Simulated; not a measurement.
With DFT-LDA with PAW potentials, O in the α-O2 structure (C2/m) relaxes to a = 3.279 Å, b = 3.277 Å, c = 4.034 Å, β = 113.4°.

It is gapped at this level: 0.36 eV (direct). The magnetic state found is antiferromagnetic.

The LDA relaxation kept the symmetry of its start, as lowered by the spin order. Spin order of the final state: antiferromagnetic, chosen from 5 collinear starts compared on coarse meshes (ties went to the first, and starts can fall back to one state), not a proven ground state. Textbook magnetic order: antiferromagnetic. The substance is a gas or liquid at ambient conditions; this is its low-temperature solid. No Hubbard U is applied. A crystal of weakly bound molecules computed without a dispersion correction: the cell and the soft elastic constants depend strongly on that.

Potentials: the later of the program's two PAW sets.
